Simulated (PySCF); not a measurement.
**C4H4N (SMILES [c]1cc[nH]c1, multiplicity 2): properties at several levels of theory**

**Molecular properties.** Dipole moment: 2.62 D (CAM-B3LYP/def2-TZVP, PySCF) [1]. Dipole moment: 2.61 D (PBE/def2-TZVP, PySCF) [2]. Dipole moment: 2.65 D (ωB97X/def2-TZVP, PySCF) [2]. Mean static polarisability: 48.5 bohr³ (CAM-B3LYP/def2-TZVP, PySCF) [1]. Mean static polarisability: 50.0 bohr³ (PBE/def2-TZVP, PySCF) [2]. Mean static polarisability: 48.7 bohr³ (ωB97X/def2-TZVP, PySCF) [2].

[1] gas phase, geometry PBE0-D3(BJ)/def2-SVP. [2] gas phase, geometry r2SCAN-D4/def2-SVP.

Each value carries the errors of the level beside it; levels differ from row to row.
